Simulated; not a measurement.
ScAlSi with scf.algorithm changed

Computed with a plane-wave PAW code (scalar-relativistic, PAW set soft_2): PBE, no spin polarisation, 420 eV cutoff, k-mesh 9×9×8. These are the settings of the reference run.

Cell:

```
CELL_PARAMETERS angstrom
4.11894 0.00000 0.00000
-2.05947 3.56710 0.00000
0.00000 0.00000 3.65284
ATOMIC_POSITIONS crystal
Al 0.66667 0.33333 0.50000
Sc 0.00000 0.00000 0.00000
Si 0.33333 0.66667 0.50000
```

The reference run of this cell is solved again as a single point with these keys changed:

| key | reference run | changed run |
| --- | --- | --- |
| scf.algorithm | not typed | direct_min |

**Question.** How far do the results move?

**Answer.** 

| quantity | reference run | changed run |
| --- | --- | --- |
| energy, changed less reference (meV an atom) | 0 | 0.0 |
| pressure (GPa) | 0.0 | 0.0 |
| largest force (eV/Å) | 0.00 | 0.00 |
| gap on the mesh (eV) | 0.00 | 0.00 |

The results hardly move, so this setting matters little here, or the typed value is the one that the program takes anyway. It took 6 iterations from the trained starting density.

Caveats: a single point, atoms not relaxed again.

Run times: of two timed runs behind this (inputs of 3 atoms), the shorter took 1.4 s of wall time and the longer 5 s, on 8 threads of Arm Neoverse V2. Among them: PBE cell relaxation, 5 s. The hosts were shared, so the times are rough. The program was a development build.
